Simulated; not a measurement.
In PBEsol (plane waves, PAW), OsO2 in the rutile structure (P4_2/mnm) relaxes to a = 4.454 Å, c = 3.181 Å. Os has 6 nearest neighbours from 1.94 Å (octahedral); O has 3 nearest neighbours from 1.94 Å (trigonal planar). Against the elements it lies at -0.94 eV/atom, with no fitted shifts.

Electronic character: metallic (no gap). Gap from PBEsol with spin–orbit coupling: none (metallic).

The bulk modulus is 301 GPa. Bader charges are Os +1.90, O -0.95 e.

The workflow started from an entry of the Crystallography Open Database (COD). Its standing as an ambient phase is unchecked. The PBEsol relaxation kept the symmetry of its start; whether a distortion lowers the energy is not shown. The run is not spin-polarised. The references are the lowest solids computed at this level, not always the standard phases (solids in place of the gases). Scalar-relativistic: spin–orbit coupling is off unless named, which matters more the heavier the elements.

Potentials: the later of the program's two PAW sets.
